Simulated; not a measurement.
C in space group Fd-3m (No. 227; C on 32e) under volume change, the unnamed program at the PBEsol level (PAW), shape and atoms relaxed at each volume.

```csv
V (Å³/atom),E − E(relaxed) (meV/atom),P (GPa),gap on the k-mesh (eV)
11.948,63.0,18.39,2.15
12.342,26.6,11.37,2.18
12.736,6.3,5.27,2.22
13.130,0.0,-0.01,2.25
13.524,5.8,-4.59,2.29
13.918,22.0,-8.55,2.34
14.311,47.4,-11.97,2.38
```

Problem. What does a third-order Birch–Murnaghan fit give for V₀, B₀ and B′?

Solution. V₀ = 13.13 Å³/atom, B₀ = 163 GPa, B′ = 3.8.

Problem. How does the gap respond to pressure near equilibrium?

Solution. dE_g/d ln V ≈ 1.3 eV, so dE_g/dP = −(dE_g/d ln V)/B₀ ≈ -8.0 meV/GPa (for the gap sampled on this mesh).

The start of the workflow was typed in or built on a structure type. Its sites differ from those of the usual phase in this space group: another stacking or structure type. The PBEsol relaxation kept the symmetry of its start; its stability against distortions is not shown here.

Potentials: the later of the program's two PAW sets.
